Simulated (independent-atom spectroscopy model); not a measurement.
Simulated without chemical shifts from Dirac-Slater cross sections, dipole angular factors and TPP-2M paths; analyser transmission is flat. The TPP-2M gap parameter is set to 0, which shortens the paths if the solid is an insulator. Listed are full shells bound by more than 14 eV, with kinetic energy above 150 eV and area above 1 % of the strongest (a doublet is listed only if both partners pass the cuts on binding and kinetic energy, and then whole if its stronger partner passes 1 %); Auger lines and the 2s levels of N, O and F are left out, and shallow levels are bands in real solids. Conditions: photon energy 1486.7 eV, 45° between source and analyser; density 6.182 g/cm³.

Q: Every element of the compound shows at least one peak. Which elements are present, and in what ratio?

```tsv
binding energy (eV)	relative intensity
21.3	4.1
37.4	1.4
75.1	9.0
77.3	4.7
122.5	4.8
129.0	50.2
247.4	17.5
265.6	8.1
347.2	6.3
532.0	22.1
932.7	46.5
952.3	23.5
1083.4	100.0
1096.7	11.3
1110.9	66.9
```

In this model the signal per atom, relative to the largest, is 1.00 for the peak at 1083.4, 0.465 for the peak at 932.7, 0.111 for the peak at 532.0.

A: SmCuO₂. Assignments: 21.3 Sm 5p, 37.4 Sm 5s, 75.1 Cu 3p3/2, 77.3 Cu 3p1/2, 122.5 Cu 3s, 129.0 Sm 4d, 247.4 Sm 4p3/2, 265.6 Sm 4p1/2, 347.2 Sm 4s, 532.0 O 1s, 932.7 Cu 2p3/2, 952.3 Cu 2p1/2, 1083.4 Sm 3d5/2, 1096.7 Cu 2s, 1110.9 Sm 3d3/2. Intensity over signal per atom gives Sm 100.0/1.00 ≈ 100, Cu 46.5/0.465 ≈ 100, O 22.1/0.111 ≈ 200, in the ratio 1 : 1 : 2.
